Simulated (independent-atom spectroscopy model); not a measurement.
# Angle-resolved photoemission from 2.7 nm Bi₂Se₃ on Si

Calculated: angle-resolved photoelectron peak ratio of a uniform film on a substrate, with effective attenuation lengths from TPP-2M inelastic mean free paths (nominal band gaps) corrected for elastic scattering by the single-scattering albedo, Dirac-Hartree-Slater cross sections, magic-angle geometry in the dipole approximation. Angles are from the surface normal. Film Bi₂Se₃ (6.63 g/cm³) on Si (2.33 g/cm³), photon energy 1486.7 eV, peaks Bi 4f7/2 (film) and Si 2s (substrate).

Attenuation lengths: 2.26 nm for the film peak in the film, 2.27 nm for the substrate peak in the film and 2.75 nm in the substrate.

The ratio is R = R∞·[1 − exp(−d/(L_f cos θ))]/exp(−d/(L_s cos θ)), with L_f and L_s the first two lengths and R∞ = 2.889 the ratio of the bulk signals, which holds the third.

```tsv
emission angle (°)	film/substrate ratio
0	6.60
10	6.77
20	7.35
30	8.51
40	10.7
45	12.6
50	15.5
55	20.0
```
